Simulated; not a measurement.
LiF in space group P6_3/mmc (No. 194; Li on 2d, F on 2c), a = 3.2958 Å, b = 3.2958 Å, c = 4.0141 Å, α = 90.00°, β = 90.00°, γ = 120.00°.

Relaxed with PBEsol.

Problem. Which orbitals make up the states near the band edges at the PBEsol level (PAW)?

Solution. Top 1 eV of the valence band: F 2p 99 %. Bottom 1 eV of the conduction band: Li 2s 65 %, F 2s 20 %, Li 1s 7 %. Projections are on Löwdin-orthogonalised atomic valence shells; empty p or d shells of many metals are not among them.

Problem. Tabulate the density of states.

Solution. States/eV per cell of 4 atoms, in 0.25 eV bins, energy from the valence-band maximum.

| E (eV) | total | F 2p | Li 2s | F 2s |
|---|---|---|---|---|
| -3.05 | 0.00 | 0.00 | 0.00 | 0.00 |
| -2.80 | 0.20 | 0.20 | 0.00 | 0.00 |
| -2.55 | 1.25 | 1.20 | 0.02 | 0.00 |
| -2.30 | 4.73 | 4.43 | 0.23 | 0.01 |
| -2.05 | 4.06 | 3.79 | 0.20 | 0.01 |
| -1.80 | 4.35 | 4.12 | 0.14 | 0.01 |
| -1.55 | 4.64 | 4.46 | 0.09 | 0.01 |
| -1.30 | 5.07 | 4.93 | 0.06 | 0.01 |
| -1.05 | 6.20 | 6.04 | 0.06 | 0.01 |
| -0.80 | 4.98 | 4.89 | 0.03 | 0.01 |
| -0.55 | 6.08 | 6.02 | 0.01 | 0.00 |
| -0.30 | 5.67 | 5.62 | 0.01 | 0.00 |
| -0.05 | 0.77 | 0.77 | 0.00 | 0.00 |
| 0.20 | 0.00 | 0.00 | 0.00 | 0.00 |
| 0.45 | 0.00 | 0.00 | 0.00 | 0.00 |
| 0.70 | 0.00 | 0.00 | 0.00 | 0.00 |
| 0.95 | 0.00 | 0.00 | 0.00 | 0.00 |
| 1.20 | 0.00 | 0.00 | 0.00 | 0.00 |
| 1.45 | 0.00 | 0.00 | 0.00 | 0.00 |
| 1.70 | 0.00 | 0.00 | 0.00 | 0.00 |
| 1.95 | 0.00 | 0.00 | 0.00 | 0.00 |
| 2.20 | 0.00 | 0.00 | 0.00 | 0.00 |
| 2.45 | 0.00 | 0.00 | 0.00 | 0.00 |
| 2.70 | 0.00 | 0.00 | 0.00 | 0.00 |
| 2.95 | 0.00 | 0.00 | 0.00 | 0.00 |
| 3.20 | 0.00 | 0.00 | 0.00 | 0.00 |
| 3.45 | 0.00 | 0.00 | 0.00 | 0.00 |
| 3.70 | 0.00 | 0.00 | 0.00 | 0.00 |
| 3.95 | 0.00 | 0.00 | 0.00 | 0.00 |
| 4.20 | 0.00 | 0.00 | 0.00 | 0.00 |
| 4.45 | 0.00 | 0.00 | 0.00 | 0.00 |
| 4.70 | 0.00 | 0.00 | 0.00 | 0.00 |
| 4.95 | 0.00 | 0.00 | 0.00 | 0.00 |
| 5.20 | 0.00 | 0.00 | 0.00 | 0.00 |
| 5.45 | 0.00 | 0.00 | 0.00 | 0.00 |
| 5.70 | 0.00 | 0.00 | 0.00 | 0.00 |
| 5.95 | 0.00 | 0.00 | 0.00 | 0.00 |
| 6.20 | 0.00 | 0.00 | 0.00 | 0.00 |
| 6.45 | 0.00 | 0.00 | 0.00 | 0.00 |
| 6.70 | 0.00 | 0.00 | 0.00 | 0.00 |
| 6.95 | 0.00 | 0.00 | 0.00 | 0.00 |
| 7.20 | 0.00 | 0.00 | 0.00 | 0.00 |
| 7.45 | 0.00 | 0.00 | 0.00 | 0.00 |
| 7.70 | 0.05 | 0.00 | 0.03 | 0.01 |
| 7.95 | 0.14 | 0.00 | 0.09 | 0.03 |
| 8.20 | 0.21 | 0.01 | 0.13 | 0.04 |
| 8.45 | 0.28 | 0.02 | 0.18 | 0.05 |
| 8.70 | 0.35 | 0.02 | 0.23 | 0.06 |
| 8.95 | 0.43 | 0.03 | 0.28 | 0.06 |
| 9.20 | 0.51 | 0.04 | 0.34 | 0.06 |
| 9.45 | 0.61 | 0.05 | 0.41 | 0.06 |
| 9.70 | 0.80 | 0.06 | 0.54 | 0.07 |
| 9.95 | 0.89 | 0.06 | 0.56 | 0.05 |
| 10.20 | 1.12 | 0.06 | 0.62 | 0.04 |
| 10.45 | 1.26 | 0.06 | 0.61 | 0.03 |
| 10.70 | 1.14 | 0.04 | 0.45 | 0.02 |
| 10.95 | 0.92 | 0.03 | 0.30 | 0.01 |
| 11.20 | 0.75 | 0.02 | 0.23 | 0.01 |
| 11.45 | 0.64 | 0.01 | 0.18 | 0.01 |
| 11.70 | 0.57 | 0.01 | 0.15 | 0.00 |

The start of the workflow was typed in or built on a structure type; neither database checked (COD, Materials Project) lists it. It is not the phase usual at ambient conditions (space group No. 225). The cell was relaxed with PBEsol under the symmetry of its start; its stability against distortions is not shown here.

Potentials: the earlier of the program's two PAW sets. The files were generated under PBE; for other functionals the program regenerates the frozen cores, and for LDA and PBEsol the local potential too.
